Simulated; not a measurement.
Alloying Ta with V

These are results of DFT PBE, scalar-relativistic, plane waves, PAW, not measurements.

The relaxed crystal:

```yaml
crystal:
  lattice:
    - [3.31776, 0.00000, 0.00000]
    - [0.00000, 3.31776, 0.00000]
    - [-1.65888, -1.65888, 4.98451]
  atoms:
    - { symbol: Ta, position: [0.00000, 0.00000, 0.00000] }
    - { symbol: Ta, position: [0.33333, 0.33333, 0.66667] }
    - { symbol: Ta, position: [0.66667, 0.66667, 0.33333] }
```

V takes some of the 3 Ta sites (atoms counted from 1 in the order above); cell and atoms are relaxed within the symmetry of each ordered start. The mixing energy is per mixed site over the two end members in this structure and cell, which needn't be the stable phases, so a gain doesn't show that the mixture is stable. These are small ordered cells, not random alloys.

Spin-orbit coupling is left out, which matters for the bands and energies of heavy elements. Starting moments were lost in some runs.

```
 x(V) sites with V  ΔH_mix (meV/site) V (Å³/atom) excess V (%) space group
0.000          none                0.0        18.29          0.00   Im-3m (229)
0.333             2               22.0        16.72          0.24  I4/mmm (139)
0.667           1 3               18.7        15.11          0.25  I4/mmm (139)
1.000           all                0.0        13.47          0.00   Im-3m (229)
```

Cost: 4 runs of about 7.1 core-minutes in all, on Intel Xeon 6975P-C (Granite Rapids) (shared hosts).